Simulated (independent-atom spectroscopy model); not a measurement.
# X-ray reflectivity of InSb / Al₂O₃

Simulated: specular X-ray reflectivity by Parratt recursion with Névot-Croce roughness and Henke factors; no beam divergence or background; θ is the grazing angle of incidence, not 2θ. Photon energy 8047.8 eV; layers from the top.

```
layer  density (g/cm³)  thickness (nm)  roughness of its top (nm)
 InSb             5.06            2.06                       0.53
Al₂O₃             3.95       substrate                       0.17
```

```
θ (°)  log₁₀ R
  0.1    -0.02
 0.15    -0.03
  0.2    -0.05
 0.25    -0.07
  0.3    -0.59
 0.35    -1.21
  0.4    -1.58
 0.45    -1.85
  0.5    -2.08
 0.55    -2.28
  0.6    -2.45
 0.65    -2.61
  0.7    -2.74
 0.75    -2.87
  0.8    -2.99
 0.85    -3.10
  0.9    -3.21
 0.95    -3.31
    1    -3.41
 1.05    -3.51
  1.1    -3.60
 1.15    -3.70
  1.2    -3.79
 1.25    -3.88
  1.3    -3.97
 1.35    -4.07
  1.4    -4.16
 1.45    -4.26
  1.5    -4.36
 1.55    -4.46
  1.6    -4.56
 1.65    -4.66
  1.7    -4.77
 1.75    -4.88
  1.8    -5.00
 1.85    -5.12
  1.9    -5.25
 1.95    -5.38
    2    -5.51
 2.05    -5.66
  2.1    -5.81
 2.15    -5.97
  2.2    -6.15
 2.25    -6.33
  2.3    -6.52
 2.35    -6.72
  2.4    -6.90
 2.45    -7.05
  2.5    -7.14
 2.55    -7.16
```

The reflectivity stays below one half from 0.3° on. Away from its ends the grid shows no minima deeper than 0.02 in log₁₀ R, and log₁₀ R is -7.2 at 2.55°.
